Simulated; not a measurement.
Task: Free-standing sheets of P (a Pm layer with ten atoms per cell, not black phosphorene) and CaI2, 1T layer are relaxed with the unnamed program at the r²SCAN+D4 level (PAW), and their levels computed with HSE06. Aligned at the vacuum level, what band offsets and what type of junction result?

Result: P: VBM -5.49, CBM -3.68 eV; CaI2: VBM -7.40, CBM -2.39 eV. Valence offset 1.92 eV (P higher), conduction offset 1.28 eV (P lower): type I (straddling).

Natural alignment of Kohn–Sham levels: no interface dipole, strain or quasiparticle shift.

All cells were relaxed under the symmetry of their starts (and spin orders); stability against distortions was not tested throughout. Spin–orbit coupling is left out wherever it is not named.

Potentials: the later of the program's two PAW sets.

Edges and masses are those of Kohn–Sham bands, whose gap is no quasiparticle gap.
